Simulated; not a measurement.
**Formation energy of Ra3Mn in the antiAuCu3 structure**

The computed numbers are results of PBEsol, scalar-relativistic (collinear spin) in a plane-wave PAW code at 600 eV, Γ-centred 6×6×6 mesh, 0.05 eV Gaussian smearing. The datasets are the program's generated set soft_2.

The start was a prototype's sites filled with these elements, not a measured cell.

The structure is cubic, space group Pm-3m (No. 221). Conventional cell: a = 5.723 Å, b = 5.723 Å, c = 5.723 Å, α = 90.00°, β = 90.00°, γ = 90.00°. Ra (site symmetry 4/mmm) is surrounded by 8 Ra at 4.05 Å and 4 Mn at 4.05 Å. Around Mn (site symmetry m-3m) lie 12 Ra at 4.05 Å. (Shells end 15 % past the nearest neighbour.)

The elements were computed in their standard states with the same datasets, cutoff and functional (metals past bismuth relaxed, though not below 94.5 % of their measured volumes, the rest of the way estimated from pressure and bulk modulus). The compound's run is ferromagnetic, with site spin moments Ra -0.10; Mn 4.55 μB. Absolute energies hang on the potentials; compare differences alone.

Energy of the relaxed cell (4 atoms, smearing extrapolated to zero): -49422.364 eV. Elements, in eV/atom: Ra -15185.392, Mn -3868.826.

Problem. What is the formation energy?

Solution. [-49422.364 − (3 × -15185.392 + 1 × -3868.826)] / 4 = 0.66 eV/atom, or 64 kJ per mole of atoms.

The value is for 0 K, without zero-point energy. A positive value means that this structure is unstable even against the elements at this level.

The equation of state at this level isn't smooth, a sign that the magnetic state shifts with volume and isn't converged in the mesh. Scalar-relativistic only: spin–orbit splittings of the heavy atoms' levels are missing. The run wasn't fully tested for a lower electronic state. Site moments are of spin, integrated over atomic spheres. Only parallel moments were tried, so the real magnetic order may be another.

Timing: 5 of the runs behind this (inputs of 4 atoms) took 33 to 87 s of wall time each (median 34 s), on 4 threads (processor not recorded). The program was a development build.
